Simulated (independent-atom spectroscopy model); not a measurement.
## X-ray reflectivity of ZrO₂ / SiC

Model calculation of the specular X-ray reflectivity by Parratt recursion with Névot-Croce roughness and Henke factors; no beam divergence or background; θ is the grazing angle of incidence, not 2θ. Photon energy 10000 eV; layers from the top.

```csv
layer,density (g/cm³),thickness (nm),roughness of its top (nm)
ZrO₂,4.84,4.23,0.12
SiC,3.21,substrate,0.7
```

| θ (°) | log₁₀ R |
| --- | --- |
| 0.1 | -0.01 |
| 0.15 | -0.02 |
| 0.2 | -0.04 |
| 0.25 | -0.82 |
| 0.3 | -1.20 |
| 0.35 | -1.47 |
| 0.4 | -1.71 |
| 0.45 | -1.94 |
| 0.5 | -2.15 |
| 0.55 | -2.37 |
| 0.6 | -2.58 |
| 0.65 | -2.79 |
| 0.7 | -3.00 |
| 0.75 | -3.19 |
| 0.8 | -3.36 |
| 0.85 | -3.50 |
| 0.9 | -3.59 |
| 0.95 | -3.66 |
| 1 | -3.71 |
| 1.05 | -3.76 |
| 1.1 | -3.81 |
| 1.15 | -3.86 |
| 1.2 | -3.92 |
| 1.25 | -3.99 |
| 1.3 | -4.06 |
| 1.35 | -4.14 |
| 1.4 | -4.23 |
| 1.45 | -4.31 |
| 1.5 | -4.39 |
| 1.55 | -4.47 |
| 1.6 | -4.54 |
| 1.65 | -4.60 |
| 1.7 | -4.65 |
| 1.75 | -4.70 |
| 1.8 | -4.75 |
| 1.85 | -4.79 |
| 1.9 | -4.83 |
| 1.95 | -4.88 |
| 2 | -4.92 |
| 2.05 | -4.97 |
| 2.1 | -5.01 |
| 2.15 | -5.06 |
| 2.2 | -5.11 |
| 2.25 | -5.15 |
| 2.3 | -5.20 |
| 2.35 | -5.24 |
| 2.4 | -5.28 |
| 2.45 | -5.33 |
| 2.5 | -5.37 |
| 2.55 | -5.40 |

The reflectivity stays below one half from 0.25° on. Away from its ends the grid shows no minima deeper than 0.02 in log₁₀ R, and log₁₀ R is -5.4 at 2.55°.
